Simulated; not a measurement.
The start is a generated cell, P placed in the trigonal-Se structure type. A full variable-cell relaxation at zero pressure is run with PBE (plane waves to 420 eV, PAW, scalar-relativistic). The first steps use a coarse 7×7×5 k-mesh.

Initial structure:
```
P
1.0
    3.93716     0.00000     0.00000
   -1.96858     3.40968     0.00000
    0.00000     0.00000     4.46685
P
3
Direct
  0.22540   0.00000   0.83333
  0.00000   0.22540   0.16667
  0.77460   0.77460   0.50000
```

Largest initial force: about 0.9 eV/Å, on P1, P2, P3 (atoms numbered as listed)
Outcome: The space group goes from P3₁21 (No. 152) to Pm-3m (No. 221); the end is AFLOW prototype A_cP1_221_a (A_h), with 1 atom in the primitive cell
Energy released: 0.47 to 0.48 eV/atom (the two k-meshes of the run give this range)
Volume change: -26.5 %, from 19.99 to 14.69 Å³/atom
Shortest distances (start → end): The closest pairs of elements (up to four, under 3.6 Å), start → end: P–P 2.14 → 2.45 Å
Optimiser moves: 13

Relaxed structure:

```cif
data_P
_chemical_formula_sum 'P1'
_space_group_name_H-M_alt 'Pm-3m'
_space_group_IT_number 221
_space_group_name_Hall '-P 4 2 3'
_cell_length_a 2.44916
_cell_length_b 2.44916
_cell_length_c 2.44916
_cell_angle_alpha 90.000
_cell_angle_beta 90.000
_cell_angle_gamma 90.000
loop_
_atom_site_label
_atom_site_type_symbol
_atom_site_symmetry_multiplicity
_atom_site_Wyckoff_symbol
_atom_site_fract_x
_atom_site_fract_y
_atom_site_fract_z
_atom_site_occupancy
P1 P 1 b 0.50000 0.50000 0.50000 1
```

Final values are on a 19×19×19 k-mesh of the relaxed cell. No spin polarisation in the result. The relaxed primitive cell holds an odd number of electrons. A magnetic state may lie lower.

The run could not lose the symmetry of its start: the end is stationary, and may be a saddle point rather than a minimum.

The relaxed structure here is a generated cell of P: the first start was made by placing the elements on the sites of a structure type, and the end was not matched to a known phase here, so it may be hypothetical. Known forms of P include space group No. 64.
